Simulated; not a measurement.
BAs (zinc blende, F-43m) at seven volumes, the unnamed program at the r²SCAN level (PAW), scaled uniformly. One row is withheld.

```csv
V (Å³/atom),P (GPa),gap on the k-mesh (eV)
12.442,?,?
12.853,9.91,1.31
13.263,4.58,1.34
13.673,0.01,1.37
14.083,-3.92,1.40
14.493,-7.29,1.43
14.904,-10.18,1.46
```

Task: Fit the shown pressures and predict the withheld one.

Result: P = (3/2)B₀(x^(7/2) − x^(5/2))[1 + (3/4)(B′ − 4)(x − 1)] with x = (V₀/V)^(2/3). Least squares on the six rows gives V₀ = 13.674 Å³/atom, B₀ = 141 GPa, B′ = 4.11. At V = 12.442, x = 1.0650 and P = 16.17 GPa. The run itself gave 16.11 GPa.

Task: Do the same for the gap.

Result: A parabola in y = ln(V/V₀) gives E_g = 1.37 + (1.0)y + (0)y² eV; at y = -0.0944 that is 1.28 eV. The run gave 1.27 eV.

Symmetry was held in the r²SCAN relaxation; phonons on a q-mesh show no instability. Spin–orbit coupling is left out wherever it is not named.

Potentials: the earlier of the program's two PAW sets. The files were generated under PBE; for other functionals the program regenerates the frozen cores, and for LDA and PBEsol the local potential too.
